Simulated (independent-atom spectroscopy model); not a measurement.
Simulated: specular X-ray reflectivity by Parratt recursion with Névot-Croce roughness and Henke factors; no beam divergence or background; θ is the grazing angle of incidence, not 2θ. Photon energy 8047.8 eV (λ = 1.5406 Å).

Task: A film of Hf lies on SiO₂ (density 2.2 g/cm³, roughness 0.27 nm). What thickness, density and surface roughness give this curve?

(θ (°), log₁₀ R): (0.080, -0.01), (0.110, -0.02), (0.140, -0.03), (0.170, -0.03), (0.200, -0.04), (0.230, -0.05), (0.260, -0.06), (0.290, -0.07), (0.320, -0.08), (0.350, -0.10), (0.380, -0.14), (0.410, -0.24), (0.440, -0.61), (0.470, -0.72), (0.500, -1.25), (0.530, -1.22), (0.560, -1.20), (0.590, -1.86), (0.620, -1.76), (0.650, -1.51), (0.680, -1.86), (0.710, -2.66), (0.740, -2.00), (0.770, -1.89), (0.800, -2.32), (0.830, -3.18), (0.860, -2.34), (0.890, -2.20), (0.920, -2.56), (0.950, -3.76), (0.980, -2.76), (1.010, -2.48), (1.040, -2.70), (1.070, -3.73), (1.100, -3.32), (1.130, -2.79), (1.160, -2.84), (1.190, -3.45), (1.220, -4.32), (1.250, -3.18), (1.280, -3.02), (1.310, -3.34), (1.340, -4.85), (1.370, -3.74), (1.400, -3.29), (1.430, -3.36), (1.460, -3.99), (1.490, -4.74), (1.520, -3.67), (1.550, -3.50), (1.580, -3.78), (1.610, -4.87), (1.640, -4.24), (1.670, -3.76), (1.700, -3.78), (1.730, -4.27), (1.760, -5.03), (1.790, -4.16), (1.820, -3.94), (1.850, -4.12)

Result: The curve was made with thickness 31.1 nm, density 11.51 g/cm³ and roughness 0.62 nm. In a fit the fringe spacing fixes the thickness, the fringe contrast, and the critical angle where the film's is the higher one, the density, and the decay at high angle the roughness. Three successive clear minima on this grid, from 1.49° to 1.76°, give λ/(2Δsin θ) ≈ 33 nm without a refraction correction.
